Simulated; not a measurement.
## antiAuCu3-structured Ac₃Zn

The computed numbers are results of PBEsol, scalar-relativistic (no spin polarisation) in a plane-wave PAW code at 600 eV, Γ-centred 6×6×6 mesh, 0.05 eV Gaussian smearing. The datasets are the program's generated set soft_2.

```
Ac Zn
1.0
     5.16124    0.00000    0.00000
     0.00000    5.16124    0.00000
     0.00000    0.00000    5.16124
Ac Zn
3 1
Direct
  0.00000 0.50000 0.50000
  0.50000 0.50000 0.00000
  0.50000 0.00000 0.50000
  0.00000 0.00000 0.00000
```

The structure was built from a prototype; whether the compound forms in it isn't claimed.

The cell above was scaled in volume, its shape and atoms being fixed by the lattice's symmetry. Energies are counted from the cell above.

Cell and atoms are those of this level's equilibrium.

```json
{"V (Å³/atom)": "33.00", "ΔE (meV/atom)": "6.5", "P (GPa)": "1.58"}
{"V (Å³/atom)": "33.68", "ΔE (meV/atom)": "1.5", "P (GPa)": "0.75"}
{"V (Å³/atom)": "34.37", "ΔE (meV/atom)": "0.0", "P (GPa)": "0.00"}
{"V (Å³/atom)": "35.06", "ΔE (meV/atom)": "1.5", "P (GPa)": "-0.67"}
{"V (Å³/atom)": "35.75", "ΔE (meV/atom)": "?", "P (GPa)": "?"}
```

Question: Fill in the withheld row.

Answer: ΔE (meV/atom): 5.8, P (GPa): -1.26.

Question: What do the points give for the equilibrium volume, the bulk modulus and its pressure derivative (third-order Birch–Murnaghan)?

Answer: V0 = 34.36 Å³/atom, B0 = 36 GPa, B0′ isn't fixed: the energies give 3.8, and a fit of the pressures differs by over 0.35.

B0·V0 = 35.8 GPa × 34.36 Å³ = 7.67 eV/atom sets the scale: near the minimum ΔE ≈ ½ B0 V0 x², with x = V/V0 − 1, and a pressure of 0.4 GPa squeezes the volume by about 1 %. At the ends of the curve: x = −4.0 % predicts 6.1 meV/atom and the run gives 6.5; x = +4.0 % predicts 6.2 meV/atom and the run gives 5.8. The curve is steeper than the parabola on the compressed side and flatter on the expanded side: the bulk modulus rises with pressure.

No spin–orbit coupling, a notable omission for heavy elements. The run is a metal.

Run times: 5 of the runs behind this (PBEsol single point; inputs of 4 atoms) needed 10 to 41 s of wall time each (median 11 s), on 4 threads (processor not recorded). Launch command: `dft run input.yaml --threads 4 --pin off --max-ram 4096MiB --backend cpu --events-out ev --progress --plain --runs-dir out`. The program was a development build.
